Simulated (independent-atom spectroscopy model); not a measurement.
Calculated thin-foil intensities (RBEB ionisation, xraylib yields and rates) for an ideal detector. Only a fixed set of main lines is modelled (Kα, Kβ; from Sc Lℓ, Lη, Lα, Lβ1-4,6,15, Lγ1-3; from Gd Mα and Mβ, which are rough), and Siegbahn partners within 80 eV are merged at their weighted mean. Lines under 0.5 % are left out. Conditions: 200 keV beam, spectrum up to 20 keV.

**Question.** Every element of the compound shows at least one peak. Which elements are present, and in what ratio?

```tsv
energy (keV)	relative intensity
0.183	4.7
2.377	3.7
2.519	1.1
2.696	100.0
2.834	36.3
2.906	8.5
2.923	0.69
3.001	6.7
3.045	2.3
3.144	2.5
3.272	0.75
3.364	1.5
3.443	61.4
3.663	26.0
3.734	10.8
3.905	7.3
4.132	3.1
4.376	2.1
```

In this model the signal per atom, relative to the largest, is 0.282 for the peak at 0.183, 1.00 for the peak at 2.696, 0.920 for the peak at 3.443.

**Answer.** Sn₄BRh₆. Assignments: 0.183 B Kα1,2, 2.377 Rh Lℓ, 2.519 Rh Lη, 2.696 Rh Lα1,2, 2.834 Rh Lβ1, 2.906 Rh Lβ3,4, 2.923 Rh Lβ6, 3.001 Rh Lβ2,15, 3.045 Sn Lℓ, 3.144 Rh Lγ1, 3.272 Sn Lη, 3.364 Rh Lγ2,3, 3.443 Sn Lα1,2, 3.663 Sn Lβ1, 3.734 Sn Lβ3,4, 3.905 Sn Lβ2,15, 4.132 Sn Lγ1, 4.376 Sn Lγ2,3. Intensity over signal per atom gives B 4.7/0.282 ≈ 17, Rh 100.0/1.00 ≈ 100, Sn 61.4/0.920 ≈ 67, in the ratio 1 : 6 : 4.
